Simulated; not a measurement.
Input:

Input:
```yaml
crystal:
  lattice:
    - [3.3131629779, 0.0, 0.0]
    - [-1.6565814889, 2.8692833057, 0.0]
    - [0.0, 0.0, 15.195629382]
  atoms:
    - { symbol: Sc, position: [0.6666666667, 0.3333333333, 0.5800871377] }
    - { symbol: Sc, position: [0.3333333333, 0.6666666667, 0.4199128623] }
    - { symbol: Sc, position: [0.3333333333, 0.6666666667, 0.0800871377] }
    - { symbol: Sc, position: [0.6666666667, 0.3333333333, 0.9199128623] }
    - { symbol: In, position: [0.6666666667, 0.3333333333, 0.25] }
    - { symbol: In, position: [0.3333333333, 0.6666666667, 0.75] }
    - { symbol: C, position: [0.0, 0.0, 0.5] }
    - { symbol: C, position: [0.0, 0.0, 0.0] }
kpoints:
  mp_grid: { grid: [14, 14, 3] }
basis: { xc_grid: 2 }
hamiltonian:
  xc: pbesol
  pseudopotentials: { kind: paw }
scf:
  occupations: { method: gaussian, width: 0.05 }
relax:
  f_tol: 0.002
  max_steps: 60
  cell: { stress_tol: 0.015 }
output: { eigenvalues: true }
```

Output (shortened):

```
Pseudopotential: Sc, paw, valence charge 11
Pseudopotential: In, paw, valence charge 13
Pseudopotential: C, paw, valence charge 4
Functional definition: PBEsol
Crystal: 8 atoms, lattice volume = 144.456 Å³
Basis set: ecut = 420 eV, 2871 PW (Γ), exchange–correlation on 48×48×216 points (8 copies of the dense FFT grid, shifted against one another)
Bands: 47, of which v1, the nominal top of the filled ones, is band 39 counted from 1 (38 counted from 0)
Symmetry: 24 space group operations
Space group: P63/mmc (ITA 194), of the structure as read, at distance tolerance 5.2e-5 Å
k-points: 48 of 588
SCF iter   1: F=—  HF=-19994.465496 eV  |F-HF|=—  |Δ(HF+E_count)|=         —  Δρ=6.03e-3  dr2=1.83e-1  ethr=1.77e-3  ⟨swp⟩=6.2  Hψ=9422  notcnv=0  defer=5
preconditioner: auto → Kerker (q_TF=auto, 2.462 Å⁻¹)
SCF iter   2: F=—  HF=-19994.441931 eV  |F-HF|=—  |Δ(HF+E_count)|=   2.36e-2  Δρ=3.17e-3  dr2=8.16e-2  ethr=2.34e-4  ⟨swp⟩=2.4  Hψ=2942  notcnv=0  defer=127
SCF iter   3: F=—  HF=-19994.427162 eV  |F-HF|=—  |Δ(HF+E_count)|=   1.48e-2  Δρ=9.80e-4  dr2=6.71e-3  ethr=1.05e-4  ⟨swp⟩=2.3  Hψ=2771  notcnv=0  defer=127
SCF iter   4: F=—  HF=-19994.425946 eV  |F-HF|=—  |Δ(HF+E_count)|=   1.22e-3  Δρ=5.24e-4  dr2=9.04e-4  ethr=8.61e-6  ⟨swp⟩=2.0  Hψ=2756  notcnv=0  defer=127
SCF iter   5: F=—  HF=-19994.425783 eV  |F-HF|=—  |Δ(HF+E_count)|=   1.63e-4  Δρ=1.79e-4  dr2=4.98e-5  ethr=1.16e-6  ⟨swp⟩=2.0  Hψ=2724  notcnv=0  defer=127
SCF iter   6: F=—  HF=-19994.425810 eV  |F-HF|=—  |Δ(HF+E_count)|=   2.66e-5  Δρ=3.63e-5  dr2=2.23e-6  ethr=6.38e-8  ⟨swp⟩=2.0  Hψ=2815  notcnv=0  defer=127
SCF iter   7: F=—  HF=-19994.425810 eV  |F-HF|=—  |Δ(HF+E_count)|=   3.35e-7  Δρ=9.81e-6  dr2=1.20e-7  ethr=2.86e-9  ⟨swp⟩=2.0  Hψ=3685  notcnv=0  defer=127
SCF iter   8: F=-19994.425810 eV  HF=-19994.425810 eV  |F-HF|=1.24e-8  |Δ(HF+E_count)|=   1.64e-8  Δρ=3.08e-6  dr2=1.73e-8  ethr=1.28e-10  ⟨swp⟩=10.7  Hψ=8405  notcnv=0
SCF 1 converged in 8 iterations: F = -19994.425810 eV  dr2 = 1.73e-8
relax step   1: F+E_penalty+E_count = -19994.42580957 eV  Δ(F+E_penalty+E_count) = +0.000e0 eV  max|allowed force component| = 2.266e-2 eV/Å  Δτ_max = 0.0000 Å  P = -0.010 GPa  Ω = 144.456 Å³  (8 SCF iters, dr2 threshold 1.00e-7 eV, accepted)
Crystal: 8 atoms, lattice volume = 144.231 Å³
Basis set: ecut = 420 eV, 2859 PW (Γ), exchange–correlation on 48×48×216 points (8 copies of the dense FFT grid, shifted against one another)
iter 1 solved again at ethr=7.68e-7 eV; its pass at ethr=3.10e-3 eV (dr2=5.99e-4 eV) is discarded
SCF iter   1: F=—  HF=-19994.425613 eV  |F-HF|=—  |Δ(HF+E_count)|=         —  Δρ=3.85e-4  dr2=5.05e-4  ethr=7.68e-7  ⟨swp⟩=2.0  Hψ=10716  notcnv=0
preconditioner: auto → Kerker (q_TF=auto, 2.463 Å⁻¹)
SCF iter   2: F=—  HF=-19994.425559 eV  |F-HF|=—  |Δ(HF+E_count)|=   5.38e-5  Δρ=1.88e-4  dr2=1.64e-4  ethr=6.48e-7  ⟨swp⟩=2.0  Hψ=2531  notcnv=0
SCF iter   3: F=—  HF=-19994.425536 eV  |F-HF|=—  |Δ(HF+E_count)|=   2.26e-5  Δρ=6.30e-5  dr2=3.12e-5  ethr=2.10e-7  ⟨swp⟩=1.8  Hψ=2357  notcnv=0
SCF iter   4: F=—  HF=-19994.425544 eV  |F-HF|=—  |Δ(HF+E_count)|=   8.35e-6  Δρ=2.46e-5  dr2=2.98e-6  ethr=4.00e-8  ⟨swp⟩=2.0  Hψ=2845  notcnv=0
SCF iter   5: F=—  HF=-19994.425544 eV  |F-HF|=—  |Δ(HF+E_count)|=   6.11e-7  Δρ=1.11e-5  dr2=1.57e-7  ethr=3.82e-9  ⟨swp⟩=2.0  Hψ=2713  notcnv=0
SCF iter   6: F=-19994.425544 eV  HF=-19994.425544 eV  |F-HF|=3.11e-9  |Δ(HF+E_count)|=   1.19e-8  Δρ=2.00e-6  dr2=6.43e-9  ethr=4.11e-11  ⟨swp⟩=5.5  Hψ=7667  notcnv=0
SCF 2 converged in 6 iterations: F = -19994.425544 eV  dr2 = 6.43e-9
relax step   2: F+E_penalty+E_count = -19994.42554381 eV  Δ(F+E_penalty+E_count) = +2.658e-4 eV  max|allowed force component| = 5.248e-2 eV/Å  Δτ_max = 0.0037 Å  P = +0.010 GPa  Ω = 144.231 Å³  energy of the carried Pulay correction = +1.173e-4 eV  (6 SCF …
Crystal: 8 atoms, lattice volume = 144.381 Å³
iter 1 solved again at ethr=3.91e-7 eV; its pass at ethr=3.10e-3 eV (dr2=3.05e-4 eV) is discarded
SCF iter   1: F=—  HF=-19994.425955 eV  |F-HF|=—  |Δ(HF+E_count)|=         —  Δρ=2.69e-4  dr2=2.61e-4  ethr=3.91e-7  ⟨swp⟩=2.0  Hψ=10687  notcnv=0
preconditioner: auto → Kerker (q_TF=auto, 2.462 Å⁻¹)
SCF iter   2: F=—  HF=-19994.425930 eV  |F-HF|=—  |Δ(HF+E_count)|=   2.55e-5  Δρ=1.32e-4  dr2=8.53e-5  ethr=3.34e-7  ⟨swp⟩=2.0  Hψ=2520  notcnv=0
SCF iter   3: F=—  HF=-19994.425950 eV  |F-HF|=—  |Δ(HF+E_count)|=   2.02e-5  Δρ=4.46e-5  dr2=1.54e-5  ethr=1.09e-7  ⟨swp⟩=1.8  Hψ=2361  notcnv=0
SCF iter   4: F=—  HF=-19994.425946 eV  |F-HF|=—  |Δ(HF+E_count)|=   3.89e-6  Δρ=1.70e-5  dr2=1.44e-6  ethr=1.98e-8  ⟨swp⟩=2.0  Hψ=2846  notcnv=0
SCF iter   5: F=—  HF=-19994.425932 eV  |F-HF|=—  |Δ(HF+E_count)|=   1.39e-5  Δρ=7.67e-6  dr2=7.50e-8  ethr=1.84e-9  ⟨swp⟩=2.0  Hψ=2712  notcnv=0
SCF iter   6: F=—  HF=-19994.425932 eV  |F-HF|=—  |Δ(HF+E_count)|=   5.18e-9  Δρ=1.43e-6  dr2=3.26e-9  ethr=9.61e-11  ⟨swp⟩=2.4  Hψ=3311  notcnv=0
SCF iter   7: F=—  HF=-19994.425932 eV  |F-HF|=—  |Δ(HF+E_count)|=  4.40e-10  Δρ=3.32e-7  dr2=1.82e-10  ethr=4.18e-12  ⟨swp⟩=2.0  Hψ=4000  notcnv=0
SCF iter   8: F=—  HF=-19994.425932 eV  |F-HF|=—  |Δ(HF+E_count)|=  2.55e-11  Δρ=1.01e-7  dr2=1.56e-11  ethr=1.00e-12  ⟨swp⟩=1.0  Hψ=2256  notcnv=0
SCF iter   9: F=-19994.425932 eV  HF=-19994.425932 eV  |F-HF|=3.64e-12  |Δ(HF+E_count)|=  3.64e-12  Δρ=1.52e-8  dr2=3.21e-13  ethr=1.00e-12  ⟨swp⟩=5.1  Hψ=8640  notcnv=0
SCF 3 converged in 9 iterations: F = -19994.425932 eV  dr2 = 3.21e-13
relax step   3: F+E_penalty+E_count = -19994.42593196 eV  Δ(F+E_penalty+E_count) = -1.224e-4 eV  max|allowed force component| = 5.471e-6 eV/Å  Δτ_max = 0.0012 Å  P =  0.000 GPa  Ω = 144.381 Å³  energy of the carried Pulay correction = +3.908e-5 eV  (9 SCF iters, accepted)
Crystal: 8 atoms, lattice volume = 144.381 Å³
iter 1 solved again at ethr=1.17e-8 eV; its pass at ethr=3.10e-3 eV (dr2=9.10e-6 eV) is discarded
SCF iter   1: F=—  HF=-19994.425872 eV  |F-HF|=—  |Δ(HF+E_count)|=         —  Δρ=1.63e-6  dr2=5.25e-10  ethr=1.17e-8  ⟨swp⟩=3.9  Hψ=14893  notcnv=0
preconditioner: auto → Kerker (q_TF=auto, 2.462 Å⁻¹)
SCF iter   2: F=—  HF=-19994.425892 eV  |F-HF|=—  |Δ(HF+E_count)|=   1.94e-5  Δρ=8.58e-7  dr2=1.44e-10  ethr=1.00e-12  ⟨swp⟩=3.0  Hψ=4836  notcnv=0
SCF iter   3: F=—  HF=-19994.425892 eV  |F-HF|=—  |Δ(HF+E_count)|=  2.87e-10  Δρ=1.86e-7  dr2=2.37e-11  ethr=1.00e-12  ⟨swp⟩=1.0  Hψ=2256  notcnv=0
SCF iter   4: F=-19994.425892 eV  HF=-19994.425892 eV  |F-HF|=3.64e-12  |Δ(HF+E_count)|=  3.64e-12  Δρ=6.71e-8  dr2=4.07e-12  ethr=1.00e-12  ⟨swp⟩=7.6  Hψ=9558  notcnv=0
SCF 4 converged in 4 iterations: F = -19994.425892 eV  dr2 = 4.07e-12
relax step   4: F+E_penalty+E_count = -19994.42589171 eV  Δ(F+E_penalty+E_count) = +4.024e-5 eV  max|allowed force component| = 6.655e-6 eV/Å  Δτ_max = 0.0000 Å  P = -0.001 GPa  Ω = 144.381 Å³  stress off target by 9.31e-4 GPa  SCF on the basis re-selected at …
basis re-selected at this cell: Δ(F+E_penalty+E_count) = +4.024e-5 eV, ΔP =  0.000 GPa vs the last step
the relaxation is at rest under the 24 symmetry operations that the run kept from its start: a minimum is not shown …
SCF converged after 4 iterations
Stability not checked: this state was not tested for a lower state beside it, because too few of the mixer's solves of this state at the end of the SCF gave a …
Free energy (F): -19994.425892 eV
Harris-Foulkes:  -19994.425892 eV  (|F-HF|=3.64e-12)
Internal energy: -19994.421130 eV  (E = F + TS)
E sigma→0 (E₀):  -19994.423511 eV
Entropy (-TS):   -0.004762 eV (-0.595 meV/atom)
Fermi energy:    10.586628 eV
--- Per-component energies (eV) ---
  E_band       = -576.336958
  E_kinetic    = 1711.737294
  E_local      = -5407.356735  (includes V_loc(G=0)·N_el)
  E_nonlocal   = 1117.622900
  E_hartree    = 1957.971635
  E_xc         = -941.902704
  E_vxc        = -840.689661  (∫ρ·V_xc dr)
  E_paw        = -12080.641616  (= ΣΔE_a)
  E_vpaw       = -1073.594113  (= ΣTr[D̂ρ^β])
  E_aug_tail   = 0.000110  (compensation charges beyond the density's cutoff)
  E_ewald      = -6352.882120
  E_core_change = 1.030106  (= ΣΔE_core)
  E_smearing   = -0.004762  (= −TS)
  E_closure    =  0.000000  (closes the sum)
  Σ components = -19994.425892   (vs F -19994.425892, Δ=0.00e0)
  [band-id]    e_kinetic+e_local+e_nonlocal+2·e_hartree+e_vxc+e_vpaw+e_augmentation_tail = -576.336935   (vs E_band -576.336958, Δ=2.29e-5)
--- Forces (eV/Å), atoms counted from 1 ---
  atom   1  Sc     0.00000000     0.00000000    -0.00000665
  atom   2  Sc     0.00000000     0.00000000     0.00000665
  atom   3  Sc     0.00000000     0.00000000    -0.00000665
  atom   4  Sc     0.00000000     0.00000000     0.00000665
  atom   5  In     0.00000000     0.00000000     0.00000000
  atom   6  In     0.00000000     0.00000000     0.00000000
  atom   7  C      0.00000000     0.00000000     0.00000000
  atom   8  C      0.00000000     0.00000000     0.00000000
  max |Σ_I F_I| component: 3.70e-17 eV/Å
--- Stress (GPa, compression-positive) ---
       -0.000931       0.000000       0.000000
        0.000000      -0.000931       0.000000
        0.000000       0.000000      -0.000081
  P = ⅓ Tr σ = -0.0006 GPa (-0.006 kbar)
--- Band table (eV; the first three rows and the last of 48) ---
  k-point 0: bands = ["-37.8883", "-37.8882", "-37.8259", "-37.8258", "-16.8528", "-16.8509", "-16.4955", "-16.4933", "-16.4732", "-16.4732", "-16.4732", "-16.4732", "-16.4250", "-16.4250", "-16.4250", "-16.4250", "-3.3960", "-3.3960", "-3.3960", "-3.3960", …
  k-point 1: bands = ["-37.8883", "-37.8883", "-37.8258", "-37.8258", "-16.8523", "-16.8514", "-16.4949", "-16.4939", "-16.4732", "-16.4732", "-16.4732", "-16.4732", "-16.4250", "-16.4250", "-16.4250", "-16.4250", "-3.3960", "-3.3960", "-3.3960", "-3.3960", …
  k-point 2: bands = ["-37.8857", "-37.8857", "-37.8247", "-37.8247", "-16.8483", "-16.8465", "-16.5139", "-16.5125", "-16.4791", "-16.4791", "-16.4725", "-16.4719", "-16.4381", "-16.4381", "-16.4263", "-16.4262", "-3.4008", "-3.4008", "-3.3809", "-3.3809", …
  k-point 47: bands = ["-37.8177", "-37.8177", "-37.8126", "-37.8126", "-16.7765", "-16.7765", "-16.7525", "-16.7524", "-16.7234", "-16.7233", "-16.5991", "-16.5991", "-16.5215", "-16.5213", "-16.5115", "-16.5114", "-3.3216", "-3.3216", "-3.2791", "-3.2791", …
--- Relaxed structure (3 steps of the walk, 2 accepted, 1 SCFs on fresh bases) ---
  F+E_penalty+E_count = -19994.42589171 eV   max|allowed force component| = 6.655e-6 eV/Å   (the final SCF, on the basis selected at the relaxed cell)
  cell:  # Å, volume = 144.3809 Å³
    - [3.3119116033681917, -2.8856533769445192e-11, 0.0]
    - [-1.6559558016591054, 2.8681995836197345, 0.0]
    - [0.0, 0.0, 15.199236755349098]
  atoms:
    - { symbol: Sc, position: [0.6666666666666666, 0.3333333333333333, 0.5801640731942028] }
    - { symbol: Sc, position: [0.3333333333333333, 0.6666666666666666, 0.41983592680579696] }
    - { symbol: Sc, position: [0.3333333333333333, 0.6666666666666666, 0.08016407319420295] }
    - { symbol: Sc, position: [0.6666666666666666, 0.3333333333333333, 0.919835926805797] }
    - { symbol: In, position: [0.6666666666666666, 0.3333333333333333, 0.24999999999999994] }
    - { symbol: In, position: [0.3333333333333333, 0.6666666666666666, 0.7499999999999999] }
    - { symbol: C, position: [0.0, 0.0, 0.4999999999999999] }
    - { symbol: C, position: [0.0, 0.0, 0.0] }
```

Cost: about 70 core-seconds (a rough figure) on shared cores.

Space group P6_3/mmc. The first step of the workflow began from a Materials Project structure, measured or hypothetical; the Crystallography Open Database copy checked does not list it. Its standing as an ambient phase is unchecked. The PBEsol relaxation kept the symmetry of its start; its stability against distortions is not shown here. The run is not spin-polarised. Scalar-relativistic: spin–orbit coupling is off unless named, which matters more the heavier the elements.

Potentials: the later of the program's two PAW sets.

The program is a plane-wave DFT code.
